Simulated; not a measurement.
NiH:
```
NiH
1.0
    0.00000     1.86139     1.86139
    1.86139     0.00000     1.86139
    1.86139     1.86139     0.00000
Ni H
1 1
Direct
  0.00000   0.00000   0.00000
  0.50000   0.50000   0.50000
```

Relaxed with PBE in a plane-wave PAW code. Indices refer to the conventional cell of Fm-3m, a = b = c = 3.723 Å, α = β = γ = 90.00°.

Problem. Simulate the powder diffraction pattern (Co Kα, λ = 1.79026 Å; lines above 1 %) up to 2θ = 90°.

Solution. Simulated powder pattern, Co Kα, λ = 1.79026 Å (kinematic, ideal powder, no thermal factors, no anomalous dispersion; the 30 strongest lines at most, above 1 %, up to 2θ = 90°):

| 2θ (°) | d (Å) | I/Imax (%) | hkl |
|---|---|---|---|
| 49.22 | 2.149 | 100 | (111) |
| 57.49 | 1.861 | 51 | (200) |
| 85.70 | 1.316 | 31 | (220) |

The workflow started from a Materials Project entry (that database holds measured and hypothetical structures alike); the Crystallography Open Database copy checked does not list it. Whether it is the stable phase at ambient conditions was not checked. The PBE relaxation kept the symmetry of its start; whether a distortion lowers the energy is not shown. No spin polarisation was allowed.

Potentials: the later of the program's two PAW sets.
